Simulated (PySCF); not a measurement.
A molecule has these computed properties:

| Quantity | Value |
|---|---|
| mean static polarisability (PBE0/def2-TZVP, PySCF; gas phase, geometry PBE0-D3(BJ)/def2-SVP) | 29.5 bohr³ |
| mean static polarisability (PBE/def2-TZVP, PySCF; gas phase, geometry B3LYP-D3(BJ)/def2-SVP) | 31.8 bohr³ |
| orbital gap (PBE0/def2-TZVP, PySCF; gas phase, geometry PBE0-D3(BJ)/def2-SVP) | 10.39 eV |
| mean static polarisability (r2SCAN/def2-TZVP, PySCF; gas phase, geometry B3LYP-D3(BJ)/def2-SVP) | 30.6 bohr³ |
| orbital gap (PBE/def2-TZVP, PySCF; gas phase, geometry B3LYP-D3(BJ)/def2-SVP) | 7.38 eV |
| highest occupied level (PBE0/def2-TZVP, PySCF; gas phase, geometry PBE0-D3(BJ)/def2-SVP) | -19.61 eV |
| orbital gap (r2SCAN/def2-TZVP, PySCF; gas phase, geometry B3LYP-D3(BJ)/def2-SVP) | 8.00 eV |
| highest occupied level (PBE/def2-TZVP, PySCF; gas phase, geometry B3LYP-D3(BJ)/def2-SVP) | -17.48 eV |
| highest occupied level (r2SCAN/def2-TZVP, PySCF; gas phase, geometry B3LYP-D3(BJ)/def2-SVP) | -18.01 eV |

Problem. Identify it.
A. F4Ta+ (SMILES [F][Ta+]([F])([F])[F])
B. C4H6ClF (SMILES C[C@@H](F)/C=C\Cl)
C. CH5ClF2Si2 (SMILES FC[Si@](F)([SiH3])Cl)
D. HCl4STa (SMILES [SH][Ta]([Cl])([Cl])([Cl])[Cl])

Solution. A, F4Ta+ (SMILES [F][Ta+]([F])([F])[F]). The others differ: CH5ClF2Si2 (SMILES FC[Si@](F)([SiH3])Cl) has highest occupied level -7.04 eV (PBE/def2-TZVP, PySCF) and orbital gap 5.62 eV (PBE/def2-TZVP, PySCF); HCl4STa (SMILES [SH][Ta]([Cl])([Cl])([Cl])[Cl]) has orbital gap 2.76 eV (PBE/def2-TZVP, PySCF; gas phase, geometry PBE0-D3(BJ)/def2-SVP) and highest occupied level -7.19 eV (PBE/def2-TZVP, PySCF; gas phase, geometry PBE0-D3(BJ)/def2-SVP); C4H6ClF (SMILES C[C@@H](F)/C=C\Cl) has highest occupied level -6.38 eV (PBE/def2-TZVP, PySCF; gas phase, geometry TPSSh-D3(BJ)/def2-SVP) and orbital gap 4.93 eV (PBE/def2-TZVP, PySCF; gas phase, geometry TPSSh-D3(BJ)/def2-SVP).
